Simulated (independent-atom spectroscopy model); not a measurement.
Model calculation of the angle-resolved photoelectron peak ratio of a uniform film on a substrate, with effective attenuation lengths from TPP-2M inelastic mean free paths (nominal band gaps) corrected for elastic scattering by the single-scattering albedo, Dirac-Hartree-Slater cross sections, magic-angle geometry in the dipole approximation. Angles are from the surface normal. Film TiN (4.97 g/cm³) on Si (2.33 g/cm³), photon energy 1486.7 eV, peaks Ti 2p3/2 (film) and Si 2s (substrate).

Attenuation lengths: 1.68 nm for the film peak in the film, 2.10 nm for the substrate peak in the film and 2.75 nm in the substrate.

Problem. The model is R = R∞·[1 − exp(−d/(L_f cos θ))]/exp(−d/(L_s cos θ)), with L_f and L_s the lengths of the film and substrate peaks in the film, and R∞ = 3.149 the ratio of the two bulk signals. How thick is the film?

```tsv
emission angle (°)	film/substrate ratio
0	5.68
10	5.81
20	6.24
30	7.07
40	8.62
45	9.87
50	11.7
55	14.5
```

Solution. d = 2.0 nm. At normal emission 1 − exp(−d/L_f) = 0.696 and exp(−d/L_s) = 0.386, which gives R ≈ 5.68.
